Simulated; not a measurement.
A scan (energy over volume and axial ratio; atoms clamped) gave these values. Computed with r2SCAN (plane waves to 500 eV, PAW, scalar-relativistic).

The shear modulus C′ = (C11 − C12)/2 (fit, atoms clamped) is 8.5 GPa.

Task: Of these crystals, all scanned alike, which one is it?
A. MgSe (rock salt)
B. CdSe (zinc blende)
C. hypothetical ZrS₂ (fluorite)
D. NiO (rock salt)

Result: B, CdSe (zinc blende). The others have, for the shear modulus C′ = (C11 − C12)/2: ZrS2 95 GPa, MgSe 44 GPa, NiO 127 GPa

All were relaxed with their symmetry unable to fall. NiO is run spin-polarised and with no Hubbard U; the real compound is an antiferromagnetic insulator, a state that this run doesn't describe. Relaxed NiO ends ferromagnetic. ZrS2 is run without spin polarisation. ZrS2 was placed on the fluorite prototype; in this space group it isn't among the measured cells at hand, so it is a hypothetical phase, unless it forms under other conditions; the measured ambient cells at hand have space group No. 164. Other magnetic orders were not checked, so this need not be the ground state. (This holds for the magnetic or f-shell members.)

(Under strain, the slope of the energy per volume gives the stress and its curvature an elastic modulus.)
